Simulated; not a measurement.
ScAg3 (Cu3Au type, Pm-3m) at seven volumes, DFT-PBEsol with PAW potentials, scaled uniformly. One row is withheld.

```json
[
 {"V (Å³/atom)": "16.350", "P (GPa)": "12.11"},
 {"V (Å³/atom)": "16.889", "P (GPa)": "7.30"},
 {"V (Å³/atom)": "17.428", "P (GPa)": "3.31"},
 {"V (Å³/atom)": "17.967", "P (GPa)": "0.00"},
 {"V (Å³/atom)": "18.506", "P (GPa)": "-2.75"},
 {"V (Å³/atom)": "19.045", "P (GPa)": "-5.03"},
 {"V (Å³/atom)": "19.584", "P (GPa)": "?"}
]
```

Q: Fit the shown pressures and predict the withheld one.

A: P = (3/2)B₀(x^(7/2) − x^(5/2))[1 + (3/4)(B′ − 4)(x − 1)] with x = (V₀/V)^(2/3). Least squares on the six rows gives V₀ = 17.967 Å³/atom, B₀ = 100 GPa, B′ = 5.21. At V = 19.584, x = 0.9442 and P = -6.89 GPa. The run itself gave -6.91 GPa.

The start of the workflow was typed in or built on a structure type; neither database checked (COD, Materials Project) lists it. Its standing as an ambient phase is unchecked. Symmetry was held in the PBEsol relaxation; of distortions, only those at the zone centre were tested. The run is not spin-polarised.

Potentials: the earlier of the program's two PAW sets. The files were generated under PBE; for other functionals the program regenerates the frozen cores, and for LDA and PBEsol the local potential too.
